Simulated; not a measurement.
Input file for the program:

Input:
```yaml
crystal:
  lattice:
    - [5.1491632236, 0.0, 0.0]
    - [-2.5745816118, 4.4593061598, 0.0]
    - [0.0, 0.0, 3.8454952323]
  atoms:
    - { symbol: La, position: [0.0, 0.0, 0.0] }
    - { symbol: Ga, position: [0.3333333333, 0.6666666667, 0.0] }
    - { symbol: Ni, position: [0.6666666667, 0.3333333333, 0.0] }
    - { symbol: Ni, position: [0.9935530911, 0.4967765455, 0.5] }
    - { symbol: Ni, position: [0.5032234545, 0.0064469089, 0.5] }
    - { symbol: Ni, position: [0.5032234545, 0.4967765455, 0.5] }
kpoints:
  mp_grid: { grid: [9, 9, 11] }
  band_path:
    path:
      - [[0.0, 0.0, 0.0], [0.5, 0.0, 0.0], [0.3333333333, 0.3333333333, 0.0], [0.0, 0.0, 0.0], [0.0, 0.0, 0.5], [0.5, 0.0, 0.5], [0.3333333333, 0.3333333333, 0.5], [0.0, 0.0, 0.5]]  # Γ-M-K-Γ-A-L-H-A
      - [[0.5, 0.0, 0.5], [0.5, 0.0, 0.0]]  # L-M
      - [[0.3333333333, 0.3333333333, 0.5], [0.3333333333, 0.3333333333, 0.0]]  # H-K
    npoints: 12
hamiltonian:
  xc: r2scan
  pseudopotentials: { paw: { folder: ./paw }, kind: paw }
scf:
  n_extra_bands: 12
  convergence: { dr2_threshold: 0.0000000001 }
  occupations: { method: gaussian, width: 0.1 }
checkpoint: { write: metal.run }
output:
  forces: true
  stress: true
  eigenvalues: true
  cutoff_correction: 700 eV
  dos:
    e_range: [-15.0, 12.0]
    de: 0.05
    nscf_kmesh: { grid: [14, 14, 16] }
    projected: { site_lists: { cell: [Ga, La, Ni] } }
```

Output (shortened):

```
La: projections on atomic orbitals take those of the free atom [Kr 4d10] 4f0 5s2 5p6 5d1 6s2, of charge +0.00 (hamiltonian.pseudopotentials.projection_atoms) …
Pseudopotential: La, paw, valence charge 11
Pseudopotential: Ga, paw, valence charge 13
Pseudopotential: Ni, paw, valence charge 18
Functional definition: r2SCAN
Crystal: 6 atoms, lattice volume = 88.299 Å³
Basis set: ecut = 500 eV, 2235 PW (Γ), exchange–correlation on 160×160×120 points (64 copies of the dense FFT grid, shifted against one another)
Bands: 60, of which v1, the nominal top of the filled ones, is band 48 counted from 1 (47 counted from 0)
Symmetry: 12 space group operations
Space group: P-6m2 (ITA 187), of the structure as read, at distance tolerance 4.5e-5 Å
k-points: 72 of 891 (time reversal used)
iter 1 solved again at ethr=2.08e-3 eV; its pass at ethr=3.10e-3 eV (dr2=2.00e0 eV) is discarded
SCF iter   1: F=—  HF=-33438.398676 eV  |F-HF|=—  |Δ(HF+E_count)|=         —  Δρ=4.43e-2  dr2=2.00e0  dr2_τ=2.22e-1  ethr=2.08e-3  ⟨swp⟩=1.2  Hψ=20980  notcnv=0
preconditioner: auto → Kerker (q_TF=auto, 2.767 Å⁻¹)
SCF iter   2: F=—  HF=-33438.672525 eV  |F-HF|=—  |Δ(HF+E_count)|=   2.74e-1  Δρ=4.99e-2  dr2=1.33e0  dr2_τ=1.24e-2  ethr=2.08e-3  ⟨swp⟩=3.0  Hψ=8013  notcnv=0
SCF iter   3: F=—  HF=-33438.687170 eV  |F-HF|=—  |Δ(HF+E_count)|=   1.46e-2  Δρ=5.00e-2  dr2=2.04e0  dr2_τ=4.52e-3  ethr=1.39e-3  ⟨swp⟩=3.0  Hψ=8748  notcnv=0  defer=431
SCF iter   4: F=—  HF=-33438.579394 eV  |F-HF|=—  |Δ(HF+E_count)|=   1.08e-1  Δρ=2.08e-2  dr2=4.22e-1  dr2_τ=1.16e-3  ethr=1.39e-3  ⟨swp⟩=2.7  Hψ=4995  notcnv=0  defer=431
SCF iter   5: F=—  HF=-33438.551636 eV  |F-HF|=—  |Δ(HF+E_count)|=   2.78e-2  Δρ=7.21e-3  dr2=3.01e-2  dr2_τ=4.51e-4  ethr=4.39e-4  ⟨swp⟩=2.9  Hψ=6820  notcnv=0  defer=417
SCF iter   6: F=—  HF=-33438.550058 eV  |F-HF|=—  |Δ(HF+E_count)|=   1.58e-3  Δρ=3.36e-3  dr2=1.14e-2  dr2_τ=1.65e-4  ethr=3.14e-5  ⟨swp⟩=2.1  Hψ=6405  notcnv=0  defer=414
SCF iter   7: F=—  HF=-33438.556441 eV  |F-HF|=—  |Δ(HF+E_count)|=   6.38e-3  Δρ=5.61e-3  dr2=1.69e-2  dr2_τ=9.80e-5  ethr=1.19e-5  ⟨swp⟩=2.0  Hψ=7540  notcnv=0  defer=414
SCF iter   8: F=—  HF=-33438.555529 eV  |F-HF|=—  |Δ(HF+E_count)|=   9.11e-4  Δρ=1.82e-3  dr2=2.78e-3  dr2_τ=2.01e-5  ethr=1.19e-5  ⟨swp⟩=2.0  Hψ=5349  notcnv=0  defer=414
SCF iter  19: F=-33438.555578 eV  HF=-33438.555578 eV  |F-HF|=4.37e-11  |Δ(HF+E_count)|=  7.28e-12  Δρ=2.64e-7  dr2=4.51e-11  dr2_τ=9.84e-13  ethr=1.00e-12  ⟨swp⟩=4.0  Hψ=13890  notcnv=0
SCF 1 converged in 19 iterations: F = -33438.555578 eV  dr2 = 4.51e-11
NSCF: frozen V_eff on 111 k-points
NSCF: frozen V_eff on 216 k-points
SCF converged after 19 iterations
Free energy (F): -33438.555578 eV
Harris-Foulkes:  -33438.555578 eV  (|F-HF|=4.37e-11)
Internal energy: -33438.537053 eV  (E = F + TS)
E sigma→0 (E₀):  -33438.546315 eV
Entropy (-TS):   -0.018526 eV (-3.088 meV/atom)
Estimated correction to a cutoff of 700 eV: -0.009522 eV
Fermi energy:    15.447309 eV
--- Per-component energies (eV) ---
  E_band       = -1363.295968
  E_kinetic    = 1665.320348
  E_local      = -15996.466940  (includes V_loc(G=0)·N_el)
  E_nonlocal   = -459.298688
  E_hartree    = 8629.011143
  E_xc         = -629.893467
  E_vxc        = -860.914415  (∫ρ·V_xc dr)
  E_paw        = -14128.362290  (= ΣΔE_a)
  E_vpaw       = -3024.965329  (= ΣTr[D̂ρ^β])
  E_aug_tail   = 0.001963  (compensation charges beyond the density's cutoff)
  E_vtau       = 55.005844  (kinetic-family band-sum trace: ∫τ·v_τ [+ j·A + Jᵃ·Aᵃ] dr)
  E_ewald      = -12517.064010
  E_core_change = -1.785112  (= ΣΔE_core)
  E_smearing   = -0.018526  (= −TS)
  E_closure    = 0.000000  (closes the sum)
  Σ components = -33438.555578   (vs F -33438.555578, Δ=0.00e0)
  [band-id]    e_kinetic+e_local+e_nonlocal+2·e_hartree+e_vxc+e_vpaw+e_augmentation_tail+e_vtau = -1363.294930   (vs E_band -1363.295968, Δ=1.04e-3)
--- Forces (eV/Å), atoms counted from 1 ---
  atom   1  La     0.00000000     0.00000000     0.00000000
  atom   2  Ga     0.00000000     0.00000000     0.00000000
  atom   3  Ni     0.00000000     0.00000000     0.00000000
  atom   4  Ni     0.00027175     0.00015689     0.00000000
  atom   5  Ni     0.00000000    -0.00031379     0.00000000
  atom   6  Ni    -0.00027175     0.00015689     0.00000000
  max |Σ_I F_I| component: 3.23e-17 eV/Å
--- Stress (GPa, compression-positive) ---
        0.001631       0.000000       0.000000
        0.000000       0.001631       0.000000
        0.000000       0.000000       0.001456
  P = ⅓ Tr σ = 0.0016 GPa (0.016 kbar)
--- Band table (eV; the first three rows and the last of 72) ---
  k-point 0: bands = ["-91.1374", "-91.1243", "-91.1243", "-91.0187", "-50.1484", "-50.1341", "-50.0793", "-50.0793", "-50.0499", "-50.0499", "-49.9600", "-49.9421", "-49.9421", "-49.9104", "-49.8771", "-49.8771", "-17.7560", "-1.3503", "-1.3503", "-0.8404", …
  k-point 1: bands = ["-91.1373", "-91.1243", "-91.1243", "-91.0189", "-50.1532", "-50.1281", "-50.0806", "-50.0806", "-50.0491", "-50.0491", "-49.9614", "-49.9421", "-49.9421", "-49.9104", "-49.8765", "-49.8765", "-17.7517", "-1.3449", "-1.3449", "-0.8994", …
  k-point 2: bands = ["-91.1369", "-91.1243", "-91.1243", "-91.0193", "-50.1602", "-50.1175", "-50.0840", "-50.0840", "-50.0474", "-50.0474", "-49.9651", "-49.9421", "-49.9421", "-49.9104", "-49.8749", "-49.8749", "-17.7402", "-1.3304", "-1.3304", "-1.0533", …
  k-point 71: bands = ["-91.1314", "-91.1285", "-91.1243", "-91.0206", "-50.1423", "-50.0980", "-50.0932", "-50.0872", "-50.0763", "-50.0349", "-49.9706", "-49.9509", "-49.9328", "-49.9253", "-49.8700", "-49.8697", "-17.6981", "-1.4785", "-1.3276", "-1.2884", …
```

Cost: around 7 core-minutes (rough) on shared cores.

The workflow started from a Materials Project entry (that database holds measured and hypothetical structures alike); the Crystallography Open Database copy checked does not list it. With Ga and Ni taken as one species the cell has the higher symmetry P6/mmm, so it may be an ordered model of a mixed-site phase. Whether it is the stable phase at ambient conditions was not checked. The cell was relaxed with r²SCAN under the symmetry of its start; whether a distortion lowers the energy is not shown. The run is not spin-polarised. Spin–orbit coupling is left out wherever it is not named.

Potentials: the earlier of the program's two PAW sets. The files were generated under PBE; for other functionals the program regenerates the frozen cores, and for LDA and PBEsol the local potential too.

The program is a plane-wave DFT code.
